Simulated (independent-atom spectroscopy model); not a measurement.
Line intensities are computed for a thin foil, without absorption or detector efficiency. Only a fixed set of main lines is modelled (Kα, Kβ; from Sc Lℓ, Lη, Lα, Lβ1-4,6,15, Lγ1-3; from Gd Mα and Mβ, which are rough), and Siegbahn partners within 80 eV are merged at their weighted mean. Lines under 0.5 % are left out. Conditions: 80 keV beam, spectrum up to 20 keV.

Question: Every element of the compound shows at least one peak. Which elements are present, and in what ratio?

```
energy (keV)  relative intensity
       2.503                 3.7
       2.660                 1.1
       2.838               100.0
       2.990                37.0
       3.062                 8.5
       3.087                0.69
       3.172                 8.1
       3.329                 3.1
       3.553                 1.5
       4.633                 1.1
       5.228                28.2
       5.722                12.2
       5.723                 1.8
       5.829                 2.7
       6.090                 4.6
       6.604                 2.1
       6.894                 1.1
```

In this model the signal per atom, relative to the largest, is 1.00 for the peak at 2.838, 0.845 for the peak at 5.228.

Answer: NdPd₃. Assignments: 2.503 Pd Lℓ, 2.660 Pd Lη, 2.838 Pd Lα1,2, 2.990 Pd Lβ1, 3.062 Pd Lβ3,4, 3.087 Pd Lβ6, 3.172 Pd Lβ2,15, 3.329 Pd Lγ1, 3.553 Pd Lγ2,3, 4.633 Nd Lℓ, 5.228 Nd Lα1,2, 5.722 Nd Lβ1, 5.723 Nd Lβ4, 5.829 Nd Lβ3, 6.090 Nd Lβ2,15, 6.604 Nd Lγ1, 6.894 Nd Lγ2,3. Intensity over signal per atom gives Pd 100.0/1.00 ≈ 100, Nd 28.2/0.845 ≈ 33, in the ratio 3 : 1.
